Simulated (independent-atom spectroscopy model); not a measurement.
# Photoelectron survey of Cs₄PbBr₆

Material: Cs₄PbBr₆, density 4.194 g/cm³ (from a DFT-relaxed cell). Simulated survey. Each area is atoms × Dirac-Hartree-Slater cross section × dipole angular factor (unpolarised light) × TPP-2M mean free path, with flat transmission and tabulated elemental binding energies, so there are no chemical shifts. The TPP-2M gap parameter is set to 0, which shortens the paths if the solid is an insulator. Listed are full shells bound by more than 14 eV, with kinetic energy above 150 eV and area above 1 % of the strongest (a doublet is listed only if both partners pass the cuts on binding and kinetic energy, and then whole if its stronger partner passes 1 %); Auger lines and the 2s levels of N, O and F are left out, and shallow levels are bands in real solids.

Conditions: photon energy 1486.7 eV, 90° between source and analyser.

```csv
binding energy (eV),assignment,relative intensity
18.1,Pb 5d5/2,2.9
20.7,Pb 5d3/2,2.0
22.7,Cs 5s,1.5
27.0,Br 4s,2.3
69.0,Br 3d5/2,17.1
70.0,Br 3d3/2,11.8
77.5,Cs 4d5/2,22.0
79.8,Cs 4d3/2,15.3
83.3,Pb 5p3/2,2.4
106.4,Pb 5p1/2,0.96
136.9,Pb 4f7/2,20.4
141.7,Pb 4f5/2,16.0
147.0,Pb 5s,1.0
161.3,Cs 4p3/2,18.5
172.4,Cs 4p1/2,9.0
182.0,Br 3p3/2,34.9
189.0,Br 3p1/2,18.0
232.3,Cs 4s,7.8
257.0,Br 3s,16.7
412.2,Pb 4d5/2,18.2
434.3,Pb 4d3/2,11.9
643.5,Pb 4p3/2,7.6
726.6,Cs 3d5/2,100.0
740.5,Cs 3d3/2,68.0
761.9,Pb 4p1/2,2.3
891.8,Pb 4s,2.0
1003.0,Cs 3p3/2,37.5
1071.0,Cs 3p1/2,15.5
1211.0,Cs 3s,9.2
```
